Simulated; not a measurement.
Relaxed FeCo (CsCl type):

```xyz
2
Lattice="2.8451 0.0000 0.0000 0.0000 2.8451 0.0000 0.0000 0.0000 2.8451" Properties=species:S:1:pos:R:3 pbc="T T T"
Fe     0.0000     0.0000     0.0000
Co     1.4225     1.4225     1.4225
```

In each cell atom 1 (Fe, nearest neighbour Co at 2.464 Å; its periodic images, 2.8 Å or more away, move with it) moves by s·(0.000, 0.000, 1.000) (along Cartesian z), the rest being held.

Calculation: PBE (plane waves to 420 eV, PAW, scalar-relativistic). k mesh 13×13×13 (Γ-centred), Fermi-Dirac smearing 0.05 eV. With partly filled bands, energies and forces of such displacements shift with the k mesh and the smearing. F∥ is the force on the atom along that direction. FeCo was relaxed with its symmetry unable to fall. Relaxed FeCo ends ferromagnetic. Other magnetic orders were not checked, so this need not be the ground state.

```tsv
s (Å)	F∥ (eV/Å)
-0.490	3.368
-0.392	2.686
-0.294	2.034
-0.196	1.317
-0.098	0.635
0.000	0.000
0.098	-0.635
0.196	-1.317
0.294	-2.034
0.392	-2.686
0.490	-3.368
```

Task: What is the force constant k = d²E/ds² of this move at s = 0?

Result: 6.40 eV/Å². The forces along the line at the two nearest points give (0.635 − (-0.635)) / (2·0.098) = 6.48 eV/Å²; the next pair corrects for the finite step.

Task: With two atoms in the cell this is the zone-centre optical mode. What wavenumber follows?

Result: 246 cm⁻¹. Reduced mass μ = 28.67 u; ν̃ = 521.5·√(k/μ) with k = 6.40 eV/Å².

(A displaced cell: forces are minus the slopes of the energy, force constants its curvatures, and phonons follow from these.)
